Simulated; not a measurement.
An unnamed-code run. Input:

Unnamed-code input:
```yaml
crystal:
  lattice:
    - [3.7024452894, 0.0, 0.0]
    - [-1.8512226447, 3.2064116768, 0.0]
    - [0.0, 0.0, 6.9832831546]
  atoms:
    - { symbol: Sn, position: [0.0, 0.0, 0.0] }
    - { symbol: S, position: [0.3333333333, 0.6666666667, 0.2116705525] }
    - { symbol: S, position: [0.6666666667, 0.3333333333, 0.7883294475] }
kpoints:
  mp_grid: { grid: [9, 9, 4] }
  band_path:
    path:
      - [[0.0, 0.0, 0.0], [0.5, 0.0, 0.0], [0.3333333333, 0.3333333333, 0.0], [0.0, 0.0, 0.0], [0.0, 0.0, 0.5], [0.5, 0.0, 0.5], [0.3333333333, 0.3333333333, 0.5], [0.0, 0.0, 0.5]]  # Γ-M-K-Γ-A-L-H-A
      - [[0.5, 0.0, 0.5], [0.5, 0.0, 0.0]]  # L-M
      - [[0.3333333333, 0.3333333333, 0.5], [0.3333333333, 0.3333333333, 0.0]]  # H-K
      - [VBM, CBM]
    npoints: 12
basis: { xc_grid: 2 }
hamiltonian:
  xc: pbe
  pseudopotentials: { kind: paw }
scf:
  n_extra_bands: 8
  convergence: { dr2_threshold: 0.0000000001 }
  occupations: { method: fixed }
checkpoint: { write: static.run }
output:
  forces: true
  stress: true
  eigenvalues: true
  cutoff_correction: 700 eV
  dos:
    e_range: [-15.0, 12.0]
    de: 0.05
    nscf_kmesh: { grid: [13, 13, 6] }
    projected: { site_lists: { cell: [S, Sn] } }
```

Output (shortened):

```
Pseudopotentials: kind: paw
Pseudopotential: Sn, paw, valence charge 14
Pseudopotential: S, paw, valence charge 6
Functional definition: PBE
Crystal: 3 atoms, lattice volume = 82.902 Å³
Basis set: ecut = 420 eV, 1619 PW (Γ), exchange–correlation on 50×50×96 points (8 copies of the dense FFT grid, shifted against one another)
Bands: 21, of which v1, the nominal top of the filled ones, is band 13 counted from 1 (12 counted from 0)
Symmetry: 12 space group operations
Space group: P-3m1 (ITA 164), of the structure as read, at distance tolerance 4.4e-5 Å
k-points: 43 of 324
Initial wavefunctions: pseudopotential atomic-orbital guess
Eigensolver: davidson
Functional: x = pbe(κ = 0.804, μ = 0.2195149727645171), c = pbe(β = 0.06672455060314922)
SCF iter   1: F=—  HF=-7829.485567 eV  |F-HF|=—  |Δ(HF+E_count)|=         —  Δρ=1.42e-3  dr2=2.45e-3  ethr=1.77e-3  ⟨swp⟩=5.0  Hψ=3945  notcnv=0  defer=252
all-band conjugate gradients solve this SCF's bands
preconditioner: auto → Resta (q_TF=auto, 2.249 Å⁻¹)
SCF iter   2: F=—  HF=-7829.484850 eV  |F-HF|=—  |Δ(HF+E_count)|=   7.18e-4  Δρ=7.65e-4  dr2=4.49e-4  ethr=9.44e-6  ⟨swp⟩=2.3  Hψ=1870  notcnv=0  defer=255
SCF iter   3: F=—  HF=-7829.484925 eV  |F-HF|=—  |Δ(HF+E_count)|=   7.57e-5  Δρ=3.08e-4  dr2=7.21e-5  ethr=1.73e-6  ⟨swp⟩=2.3  Hψ=1362  notcnv=0  defer=255
SCF iter   4: F=—  HF=-7829.485046 eV  |F-HF|=—  |Δ(HF+E_count)|=   1.21e-4  Δρ=8.14e-5  dr2=6.78e-6  ethr=2.77e-7  ⟨swp⟩=2.3  Hψ=1144  notcnv=0  defer=253
SCF iter   5: F=—  HF=-7829.485054 eV  |F-HF|=—  |Δ(HF+E_count)|=   7.58e-6  Δρ=1.59e-5  dr2=2.53e-7  ethr=2.61e-8  ⟨swp⟩=2.0  Hψ=1329  notcnv=0  defer=162
SCF iter   6: F=—  HF=-7829.485052 eV  |F-HF|=—  |Δ(HF+E_count)|=   1.59e-6  Δρ=6.01e-6  dr2=7.33e-8  ethr=9.74e-10  ⟨swp⟩=2.0  Hψ=1330  notcnv=0  defer=125
SCF iter   7: F=—  HF=-7829.485052 eV  |F-HF|=—  |Δ(HF+E_count)|=   3.57e-8  Δρ=1.55e-6  dr2=1.84e-9  ethr=2.82e-10  ⟨swp⟩=2.0  Hψ=1330  notcnv=0  defer=126
SCF iter   8: F=-7829.485053 eV  HF=-7829.485053 eV  |F-HF|=9.46e-11  |Δ(HF+E_count)|=   2.96e-9  Δρ=1.84e-7  dr2=2.95e-11  ethr=1.00e-12  ⟨swp⟩=10.7  Hψ=6243  notcnv=0
SCF 1 converged in 8 iterations: F = -7829.485053 eV  dr2 = 2.95e-11
NSCF: frozen V_eff on 34 k-points
NSCF: frozen V_eff on 34 k-points
NSCF: frozen V_eff on 34 k-points
NSCF: frozen V_eff on 34 k-points
NSCF: frozen V_eff on 34 k-points
NSCF: frozen V_eff on 13 k-points
NSCF: frozen V_eff on 8 k-points
NSCF: frozen V_eff on 21 k-points
NSCF: frozen V_eff on 11 k-points
NSCF: frozen V_eff on 21 k-points
NSCF: frozen V_eff on 12 k-points
NSCF: frozen V_eff on 14 k-points
NSCF: frozen V_eff on 4 k-points
NSCF: frozen V_eff on 14 k-points
NSCF: frozen V_eff on 6 k-points
NSCF: frozen V_eff on 14 k-points
NSCF: frozen V_eff on 4 k-points
NSCF: frozen V_eff on 124 k-points
NSCF: frozen V_eff on 112 k-points
SCF converged after 8 iterations
Free energy (F): -7829.485053 eV
Harris-Foulkes:  -7829.485053 eV  (|F-HF|=9.46e-11)
Internal energy: -7829.485053 eV  (E = F + TS)
E sigma→0 (E₀):  -7829.485053 eV
Estimated correction to a cutoff of 700 eV: -0.003130 eV
Fermi energy:    3.941258 eV
--- Per-component energies (eV) ---
  E_band       = -178.770459
  E_kinetic    = 399.081004
  E_local      = -2203.275169  (includes V_loc(G=0)·N_el)
  E_nonlocal   = 26.842341
  E_hartree    = 1120.599549
  E_xc         = -574.039728
  E_vxc        = -267.814525  (∫ρ·V_xc dr)
  E_paw        = -5343.122078  (= ΣΔE_a)
  E_vpaw       = -374.803107  (= ΣTr[D̂ρ^β])
  E_aug_tail   = 0.000003  (compensation charges beyond the density's cutoff)
  E_ewald      = -1255.570975
  E_smearing   =  0.000000  (= −TS)
  E_closure    = 0.000000  (closes the sum)
  Σ components = -7829.485053   (vs F -7829.485053, Δ=0.00e0)
  [band-id]    e_kinetic+e_local+e_nonlocal+2·e_hartree+e_vxc+e_vpaw+e_augmentation_tail = -178.770355   (vs E_band -178.770459, Δ=1.04e-4)
--- Forces (eV/Å), atoms counted from 1 ---
  atom   1  Sn     0.00000000     0.00000000     0.00000000
  atom   2  S      0.00000000     0.00000000     0.00000190
  atom   3  S      0.00000000     0.00000000    -0.00000190
  max |Σ_I F_I| component: 0.0 eV/Å
--- Stress (GPa, compression-positive) ---
        0.000066       0.000000       0.000000
        0.000000       0.000066       0.000000
        0.000000       0.000000       0.001390
  P = ⅓ Tr σ = 0.0005 GPa (0.005 kbar)
  The stress holds the Pulay correction. Without it, at fixed plane waves, as pw.x and ABINIT print it: P = -0.0329 GPa
  The stress includes an estimate of the error left by incomplete SCF convergence (largest component  0.0000 GPa; it does not cover the PAW one-centre terms).
--- Band table (eV; the first three rows and the last of 43) ---
  k-point 0: bands = ["-16.7916", "-16.7916", "-16.7559", "-16.7328", "-16.7328", "-9.3130", "-7.5852", "-0.9694", "3.4747", "3.4747", "3.5253", "3.8318", "3.8318", "6.0082", "7.7362", "9.3585", "9.3585", "11.5915", "13.3689", "13.3689", "13.7045"]
  k-point 1: bands = ["-16.7916", "-16.7916", "-16.7559", "-16.7328", "-16.7328", "-9.3035", "-7.6077", "-0.8632", "3.1968", "3.4703", "3.4703", "3.8387", "3.8387", "6.2992", "7.7362", "9.3406", "9.3406", "11.6694", "13.3159", "13.3159", "13.5072"]
  k-point 2: bands = ["-16.7916", "-16.7916", "-16.7559", "-16.7328", "-16.7328", "-9.2938", "-7.6302", "-0.7481", "2.9032", "3.4661", "3.4661", "3.8453", "3.8453", "6.5485", "7.7341", "9.3228", "9.3228", "11.7619", "13.2661", "13.2661", "13.3169"]
  k-point 42: bands = ["-16.8102", "-16.8102", "-16.7324", "-16.7324", "-16.7118", "-7.0757", "-7.0757", "-2.8449", "0.4810", "0.4810", "0.9128", "3.4781", "3.4781", "6.7090", "9.8169", "9.8169", "11.3061", "12.8163", "13.0237", "13.3922", "13.3922"]
  band table: 21 of 21 bands, residual norms ≤ 1.0e-3 eV
```

Cost: very roughly 40 core-seconds on shared cores.

The cell was relaxed with PBE under the symmetry of its start. The volume lies over 15 % above that of the usual cell of this phase: another minimum, or an error of the functional. A crystal of weakly bound layers computed without a dispersion correction: the cell and the soft elastic constants depend strongly on that. Spin–orbit coupling is left out wherever it is not named.

Potentials: the later of the program's two PAW sets.

The unnamed code is a plane-wave DFT program.
